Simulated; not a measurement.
²⁰⁹Bi nuclear quadrupole resonance in Bi2Se3 under strain

Cell: an entry of the Crystallography Open Database (COD), relaxed with PBE at fixed cell and then changed (z compressed by 2 %, ions relaxed).

```xyz
5
Lattice="1.9650 1.1345 8.9598 -1.9650 1.1345 8.9598 0.0000 -2.2689 8.9598" Properties=species:S:1:pos:R:3 pbc="T T T"
Bi    0.0000    0.0000   16.0478
Bi    0.0000    0.0000   10.8316
Se    0.0000    0.0000   21.4053
Se    0.0000    0.0000    5.4741
Se    0.0000    0.0000    0.0000
```

Atoms are numbered from 1 in the order listed; like atoms form one site, named after its first atom.

All values are calculated (DFT, PBE, plane waves and PAW, scalar-relativistic, 420 eV cutoff, Γ-centred 14×14×14 k-points, Fermi–Dirac smearing 0.05 eV), not measured.

²⁰⁹Bi: I = 9/2, Q = -516.0 mb (year-2017 value). Static lattice, zero field.

**Question.** Predict the zero-field ²⁰⁹Bi lines of each site.

**Answer.** For I = 9/2 and η = 0 the lines are |C_Q|/24 times 1, 2, 3 and 4; η shifts the lowest up most.

| site | atoms | V_zz (10²¹ V/m²) | C_Q (MHz) | η | line frequencies (MHz) |
| --- | --- | --- | --- | --- | --- |
| Bi | 1, 2 | 2.14 | -26.8 | 0.00 | 1.11, 2.23, 3.34, 4.46 |

An axis of threefold or higher order runs through Bi, so V_zz lies along it and η is zero.

With no gap above 0.1 eV, as in a metal, the gradients can converge slowly in k. Spin–orbit coupling is left out, which by the program's warning shifts gradients at and beside heavy atoms such as Bi by some per cent, and by up to a factor of two. Newer work puts Q(²⁰⁹Bi) near −420 mb, which would lower these couplings by about a fifth. Semilocal functionals make gaps too small and can close them, so the real compound need not be a metal. At this changed cell the PBE pressure is 14 GPa.

The run behind this (5 atoms in its input) took 2.1 min of wall time on one thread of Intel Xeon 6975P-C (Granite Rapids), with a peak memory of 1.5 GiB. Command: `dft run input.yaml --threads 1 --pin off --max-ram 3072MiB --backend cpu --events-out ev --progress --plain --runs-dir out`. The host was shared, and the program was a development build.
